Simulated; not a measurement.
**Al3N2 and its competing phases**

Level of theory: DFT PBE, scalar-relativistic, plane waves, PAW. Settings: cutoff 420 eV, Γ-centred meshes spaced at most about 0.3 Å⁻¹, and about 0.25 Å⁻¹ or finer for metals (2π included), Gaussian smearing. No spin polarisation.

Formation energies are uncorrected and refer to the elements' standard structures at the same level (N₂ as a molecule).

These are static total energies at zero pressure. In Al3N2 P-4m2 an odd number of electrons in the primitive cell allows no gap without spin; a larger cell or a magnetic state could open one.

The competitors are the elements and 1 reference phase of this chemical system (from databases or known types: AlN), relaxed at the same level; other known phases may be missing.

The candidate was reached from: P2Rh3 type (P-4m2).

```cif
data_structure
_symmetry_space_group_name_H-M 'P 1'
_symmetry_Int_Tables_number 1
_cell_length_a 2.7916
_cell_length_b 2.7916
_cell_length_c 7.3851
_cell_angle_alpha 90.000
_cell_angle_beta 90.000
_cell_angle_gamma 90.000
_cell_volume 57.55
loop_
_atom_site_label
_atom_site_type_symbol
_atom_site_fract_x
_atom_site_fract_y
_atom_site_fract_z
_atom_site_occupancy
Al1 Al 0.00000 0.00000 0.00000 1
Al2 Al 0.50000 0.00000 0.64168 1
Al3 Al 0.00000 0.50000 0.35832 1
N1 N 0.50000 0.00000 0.35544 1
N2 N 0.00000 0.50000 0.64456 1
```

The lowest competing mixture at this composition:

| phase | space group | source | share of atoms | ΔE_f (eV/atom) |
| --- | --- | --- | --- | --- |
| Al | - | element | 0.2000 | 0.000 |
| AlN | P6_3mc (No. 186) | COD | 0.8000 | -1.368 |

**Question.** What are the hull's energy here, the candidate's formation energy and its margin?

**Answer.** The hull lies at -1.094 eV/atom, the weighted sum of the last column. The candidate has -0.583 eV/atom, which is 0.51 eV/atom above it. The candidate matches no cell in the subsets of the Crystallography Open Database and the Materials Project at hand. The margin is far too high for a likely synthesis. Shaken at random and relaxed again it fell by 127 meV/atom, so it probably isn't a firm minimum.
